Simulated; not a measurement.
The relaxed structure here is a generated cell of Pb: the first start was made by placing the elements on the sites of a structure type, and the end was not matched to a known phase here, so it may be hypothetical. Known forms of Pb include space group No. 225.

One stationary structure of Pb. Space group Pm-3n (No. 223). The numbers are results of r2SCAN (plane waves to 500 eV, PAW, scalar-relativistic), not measurements.

Space group Pm-3n (No. 223); a = b = c = 6.3434 Å, α = β = γ = 90.00°

```json
[
 {"atom": "Pb", "site": "6c", "symmetry": "-4m.2", "x": "0.0000", "y": "0.5000", "z": "0.2500"},
 {"atom": "Pb", "site": "2a", "symmetry": "m-3.", "x": "0.0000", "y": "0.0000", "z": "0.0000"}
]
```

For Pb, the volume per atom comes out as 31.91 Å³, the density is 10.78 g/cm³ and the band gap is no gap (metallic). The density of states at the Fermi level comes out as about 0.72 states/eV/atom (0.05 eV Fermi–Dirac broadening, 8×8×8 k-mesh), the shortest distances is Pb–Pb 3.17 Å and the k-mesh comes out as 8×8×8.

Band energies at high-symmetry points (eV from the Fermi level; labels of this space group; no spin-orbit coupling), from −5 eV up to 1.6 eV:

| point | energies |
|---|---|
| Γ | -3.21 -3.21 -3.21 -2.87 -2.87 -1.23 -1.23 -1.23 -0.66 0.01 0.01 0.01 |
| X | -3.68 -3.68 -2.76 -2.76 -1.83 -1.83 -0.51 -0.51 0.43 0.43 0.92 0.92 |
| M | -3.76 -2.87 -2.87 -2.09 -0.87 -0.49 -0.11 -0.11 0.41 0.41 1.22 1.55 |
| R | -0.66 -0.66 -0.66 -0.66 -0.66 -0.66 -0.26 -0.26 |

No spin polarisation in the result.

The run could not lose the symmetry of its start: the end is stationary, and may be a saddle point rather than a minimum.

All atoms sit on sites fixed by symmetry, so only the cell could relax.
